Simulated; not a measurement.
## Property card for Si

Si:
```
CELL_PARAMETERS angstrom
      3.82521     0.00000     0.00000
     -1.91261     3.31273     0.00000
      0.00000     0.00000     6.32354
ATOMIC_POSITIONS crystal
  Si 0.33333 0.66667 0.06298
  Si 0.66667 0.33333 0.93702
  Si 0.66667 0.33333 0.56298
  Si 0.33333 0.66667 0.43702
```

Space group P6_3/mmc (No. 194); conventional cell a = b = 3.8252 Å, c = 6.3235 Å, α = β = 90.00°, γ = 120.00°.

Method: plane-wave PAW PBEsol. The cell and atoms are relaxed at this level. Other levels are named where they apply.

**Cell and energy**

Volume per atom: 20.03 Å³
Density: 2.33 g/cm³

**Electronic structure**

- Band gap = 0.30 eV (indirect)
- Valence-band maximum = at Γ
- Conduction-band minimum = at M (3 equivalent valleys)
- Smallest direct gap on the standard path = 0.97 eV
- Electron effective mass = 0.11, 1.1, 1.1 mₑ (principal values)
- Hole effective mass, band 1 of 2 at the edge = 0.57 along x, 0.56 along z (mₑ)
- Hole effective mass, band 2 of 2 at the edge = 0.13 along x, 0.56 along z (mₑ)
- HSE06 gap on the PBEsol cell = 0.96 eV

**Mechanics**

Bulk modulus (Birch–Murnaghan fit): 937 kbar
Pressure derivative B′: 4.2
Elastic constants (relaxed ions, GPa): C11 = 186, C12 = 54.2, C13 = 38.9, C33 = 211, C44 = 47.1
Mechanical stability: stable (all eigenvalues of C positive)
Hill bulk and shear moduli: 94.0 and 60.5 GPa
Young's modulus: 149 GPa
Poisson's ratio: 0.24
Debye temperature from the elastic constants: 619 K

**Dielectric response**

* **Electronic dielectric constant ε∞ (DFPT)**: 13.0 (xx = yy), 14.1 (zz)

The first step of the workflow began from a Materials Project structure, measured or hypothetical; the Crystallography Open Database copy checked does not list it. It is not the phase usual at ambient conditions (space group No. 227). Symmetry was held in the PBEsol relaxation; whether a distortion lowers the energy is not shown.

Potentials: the earlier of the program's two PAW sets. The files were generated under PBE; for other functionals the program regenerates the frozen cores, and for LDA and PBEsol the local potential too.
